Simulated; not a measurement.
With plane-wave PAW r²SCAN, AlCr$_{2}$C in the hexagonal phase (P6_3/mmc; Al on 2d, Cr on 4f, C on 2a) relaxes to a = 2.824 Å, c = 12.634 Å. Al has 12 nearest neighbours from 2.65 Å (anticuboctahedral); C has 6 nearest neighbours from 1.95 Å (octahedral). Its formation energy from the elements is -0.065 eV/atom, with no fitted shifts.

Electronic character: metallic (no gap).

The bulk modulus is 203 GPa. The relaxed-ion elastic constants in GPa are C11 = 399, C12 = 91.2, C13 = 116, C33 = 390, C44 = 150. The elastic constants imply a Debye temperature near 774 K. The highest mode at Γ lies at 687 cm^-1.

Symmetry was held in the r²SCAN relaxation; of distortions, only those at the zone centre were tested. No spin polarisation was allowed in the compound, whereas the chromium reference is antiferromagnetic, with moments of about 2.8 μB per atom at this level. The formation energy thus sets a non-magnetic compound against a magnetic element, and a magnetic state of the compound, if lower, would make it more negative. As this level gives no gap, shear constants depend on the k-mesh and smearing (Fermi–Dirac, 0.1 eV here). As this level gives no gap, phonon frequencies hold no LO–TO term and depend on the k-mesh and smearing (Fermi–Dirac, 0.1 eV here). On the denser mesh and wider smearing of the elastic run this cell carries a stress of 0.5 GPa. The references are fcc aluminium, antiferromagnetic bcc chromium and graphite.

Potentials: the earlier of the program's two PAW sets. The files were generated under PBE; for other functionals the program regenerates the frozen cores, and for LDA and PBEsol the local potential too.
